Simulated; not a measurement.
Simulated powder pattern, Ag Kα, λ = 0.560885 Å (kinematic, ideal powder, no thermal factors, no anomalous dispersion; the 30 strongest lines at most, above 1 %, up to 2θ = 30°):

```tsv
2θ (°)	d (Å)	I/Imax (%)
4.74	6.782	48
9.49	3.391	15
10.80	2.979	19
13.59	2.371	4.5
14.25	2.261	37
14.54	2.216	100
16.72	1.928	59
17.27	1.868	2.9
19.04	1.695	2.8
19.48	1.658	34
19.85	1.627	2.4
20.06	1.610	7.1
21.41	1.510	6.8
21.71	1.489	7.1
22.33	1.449	5.0
23.56	1.374	20
23.83	1.359	2.0
23.87	1.356	1.5
24.22	1.337	29
26.15	1.240	1.2
27.37	1.185	3.9
27.64	1.174	12
27.68	1.172	10
28.10	1.155	2.7
28.73	1.130	3.1
29.10	1.116	4.5
29.33	1.108	2.7
```

The pattern belongs to a structure relaxed with plane-wave PAW PBEsol.

Task: Pick the material that matches.
A. SiO2, P4_12_12 (Si on 4a, O on 8b)
B. Ti2AlN, P6_3/mmc (Ti on 4f, Al on 2d, N on 2a)
C. TiGeO, P4/nmm (Ti on 2c, Ge on 2a, O on 2c)
D. NiO, CsCl type

Result: C, TiGeO, P4/nmm (Ti on 2c, Ge on 2a, O on 2c)

Task: Give the lattice parameters.

Result: a = 3.316 Å, c = 6.782 Å.

The start of the workflow was typed in or built on a structure type; neither database checked (COD, Materials Project) lists it. Whether it is the stable phase at ambient conditions was not checked. The cell was relaxed with PBEsol under the symmetry of its start; its stability against distortions is not shown here. The workflow began spin-polarised and lost its moments. The volume moved by -19 % from the start of the relaxation.

Potentials: the earlier of the program's two PAW sets. The files were generated under PBE; for other functionals the program regenerates the frozen cores, and for LDA and PBEsol the local potential too.
